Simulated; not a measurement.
**FrI in the rocksalt structure**

Method: r²SCAN, scalar-relativistic; no spin polarisation; PAW, 600 eV, Γ-centred 6×6×6 mesh, 0.05 eV Gaussian smearing. The datasets are the program's generated set soft_2.

```xyz
2
Lattice="0.0000 3.9705 3.9705 3.9705 0.0000 3.9705 3.9705 3.9705 0.0000" Properties=species:S:1:pos:R:3 pbc="T T T"
Fr    3.9705    3.9705    3.9705
I     0.0000    0.0000    0.0000
```

The start was a prototype's sites filled with these elements, not a measured cell.

The cell is relaxed to zero pressure at this level.

Elastic constants come from the stress of slightly strained cells with relaxed atoms, in GPa, Voigt order xx, yy, zz, yz, xz, xy in the Cartesian frame of the vectors above.

```
23.2  2.3  2.3  0.0  0.0  0.0
 2.3 23.2  2.3  0.0  0.0  0.0
 2.3  2.3 23.2  0.0  0.0  0.0
 0.0  0.0  0.0  1.8  0.0  0.0
 0.0  0.0  0.0  0.0  1.8  0.0
 0.0  0.0  0.0  0.0  0.0  1.8
```

**Question.** Is the crystal mechanically stable, and what are its polycrystalline moduli?

**Answer.** Stable against homogeneous strain: the smallest eigenvalue of the tensor is 1.8 GPa. Hill averages: K = 9.3 GPa, G = 4.0 GPa, E = 10.4 GPa, ν = 0.31.

For a cubic crystal three numbers say it all: C11 = 23.2, C12 = 2.3, C44 = 1.8 GPa. K = (C11 + 2C12)/3 = 9.3 GPa. The two shear moduli are C44 and C′ = (C11 − C12)/2 = 10.4 GPa, so Zener's ratio C44/C′ is 0.17: the crystal is stiffest along ⟨100⟩ and softest along ⟨111⟩. The Cauchy pressure C12 − C44 is 0.5 GPa; pair forces would make it zero if every atom sat on a centre of inversion, as here.

The equation of state, an independent route, gives B0 = 9.3 GPa, against 9.3 GPa here.

 Scalar-relativistic only: spin–orbit splittings of the heavy atoms' levels are missing.

Wall time of the runs with 2 atoms in the input, where recorded: r2SCAN single point (6 runs), 7.8 to 26 s each; r2SCAN elastic-constant run, 70 s. They ran on 2 threads (processor not recorded). This isn't a like-for-like benchmark. The program was a development build.
